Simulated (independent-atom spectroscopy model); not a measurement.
Calculated: angle-resolved photoelectron peak ratio of a uniform film on a substrate, with effective attenuation lengths from TPP-2M inelastic mean free paths (nominal band gaps) corrected for elastic scattering by the single-scattering albedo, Dirac-Hartree-Slater cross sections, magic-angle geometry in the dipole approximation. Angles are from the surface normal. Film SrTiO₃ (5.07 g/cm³) on Si (2.33 g/cm³), photon energy 1486.7 eV, peaks O 1s (film) and Si 2s (substrate).

Attenuation lengths: 1.59 nm for the film peak in the film, 2.12 nm for the substrate peak in the film and 2.75 nm in the substrate.

**Question.** The model is R = R∞·[1 − exp(−d/(L_f cos θ))]/exp(−d/(L_s cos θ)), with L_f and L_s the lengths of the film and substrate peaks in the film, and R∞ = 1.762 the ratio of the two bulk signals. How thick is the film?

```
emission angle (°)  film/substrate ratio
                 0                  3.01
                10                  3.08
                20                  3.29
                30                  3.71
                40                  4.48
                45                  5.10
                50                  6.00
                55                  7.36
```

**Answer.** d = 1.9 nm. At normal emission 1 − exp(−d/L_f) = 0.697 and exp(−d/L_s) = 0.408, which gives R ≈ 3.01.
